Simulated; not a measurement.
**AcAg2 (AlB2-type structure)**

Level of theory: DFT, PBEsol, scalar-relativistic, no spin polarisation; plane waves to 600 eV with PAW datasets, 8×8×8 k-mesh, Gaussian smearing of 0.05 eV. The datasets are the program's generated set soft_2.

```cif
data_structure
_symmetry_space_group_name_H-M 'P6/mmm'
_symmetry_Int_Tables_number 191
_cell_length_a 4.7751
_cell_length_b 4.7751
_cell_length_c 3.9180
_cell_angle_alpha 90.000
_cell_angle_beta 90.000
_cell_angle_gamma 120.000
_cell_volume 77.37
loop_
_atom_site_label
_atom_site_type_symbol
_atom_site_symmetry_multiplicity
_atom_site_Wyckoff_symbol
_atom_site_fract_x
_atom_site_fract_y
_atom_site_fract_z
_atom_site_occupancy
Ac1 Ac 1 a 0.00000 0.00000 0.00000 1
Ag1 Ag 2 d 0.33333 0.66667 0.50000 1
```

The cell came from substitution into a structure type; no database entry of this phase was matched, which doesn't show that none exists.

The cell above was scaled in volume, and shape and atoms were relaxed at each volume within its symmetry. Energies are counted from the cell above.

Cell and atoms are those of this level's equilibrium.

```
V (Å³/atom)  ΔE (meV/atom)  P from the stress (GPa)
     24.758           8.38                     2.72
     25.274           1.99                     1.29
     25.790           0.00                     0.00
     26.305           1.98                    -1.20
     26.821           7.57                    -2.25
```

**Question.** Do the energies and the pressures agree? Compare −ΔE/ΔV between neighbouring points (1 meV/Å³ = 0.1602 GPa) with the mean of their pressures.

**Answer.** 
```csv
interval (Å³/atom),−ΔE/ΔV (GPa),mean P (GPa)
24.76 to 25.27,2.0,2.0
25.27 to 25.79,0.6,0.6
25.79 to 26.31,-0.6,-0.6
26.31 to 26.82,-1.7,-1.7
```
They differ by 0.03 GPa at most.

**Question.** What do the two routes give for V0, B0 and B0′?

**Answer.** A third-order Birch–Murnaghan fit of the energies: V0 = 25.78 Å³/atom, B0 = 62 GPa, B0′ = 3.9. A polynomial of P in ln V, with B = −dP/d ln V at P = 0: V0 = 25.79 Å³/atom, B0 = 62 GPa, B0′ = 3.8.

B0·V0 = 61.8 GPa × 25.78 Å³ = 9.94 eV/atom sets the scale: near the minimum ΔE ≈ ½ B0 V0 x², with x = V/V0 − 1, and a pressure of 0.6 GPa squeezes the volume by about 1 %. At the ends of the curve: x = −4.0 % predicts 7.8 meV/atom and the run gives 8.4; x = +4.0 % predicts 8.1 meV/atom and the run gives 7.6. The curve is steeper than the parabola on the compressed side and flatter on the expanded side: the bulk modulus rises with pressure.

Spin–orbit coupling, which matters for such heavy elements, is left out. The run is a metal.

Wall times with 3 atoms in the input, where recorded: PBEsol fixed-volume relaxation (4 runs), 13 to 15 s each; PBEsol single point, 21 s. They ran on 4 threads (processor not recorded). Each time covers all that its run computed. The program was a development build.
